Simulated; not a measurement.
A trial cell of BaF2 was relaxed with PBEsol (plane waves to 420 eV, PAW, scalar-relativistic).

Before: Cmm2 (No. 35), oS6; a = 3.9081 Å, b = 7.1186 Å, c = 4.1047 Å, α = β = γ = 90.00°.

After relaxation:

Simulated powder pattern, Cu Kα, λ = 1.54184 Å (kinematic, ideal powder, no thermal factors, no anomalous dispersion; the 24 strongest lines at most, above 1 %, up to 2θ = 90°):

```
2θ (°)  I/Imax (%)
------  ----------
18.32           88
23.26          100
29.77           51
33.12           69
37.13           25
38.11           55
44.28           36
47.54           24
50.60           39
51.37           23
53.57           20
57.11           18
61.82           20
62.45          7.2
66.98           21
67.59           10
69.51          7.1
72.58          8.2
77.36          6.9
79.19          9.7
81.53          9.0
82.09          7.5
82.13           12
88.48          7.5
```

Question: Identify the relaxed structure from its pattern: crystal system, space group and cell.

Answer: Tetragonal, P4/mmm (No. 123), tP3; a = 3.8249 Å, b = 3.8249 Å, c = 4.8423 Å, α = 90.00°, β = 90.00°, γ = 90.00°. Sites: Ba 1d (0.500, 0.500, 0.500); F 1c (0.500, 0.500, 0.000); F 1b (0.000, 0.000, 0.500).

Question: Index the strongest lines.

Answer: 18.32° (001), 23.26° (100), 29.77° (101), 33.12° (110), 38.11° (111).

No spin polarisation in the result.

The run could not lose the symmetry of its start, so the end can be a saddle point.

The relaxed structure here is a generated cell of BaF2: the first start was made by a random draw of sites in a space group, and the end was not matched to a known phase here, so it may be hypothetical. Known forms of BaF2 include space group No. 225.
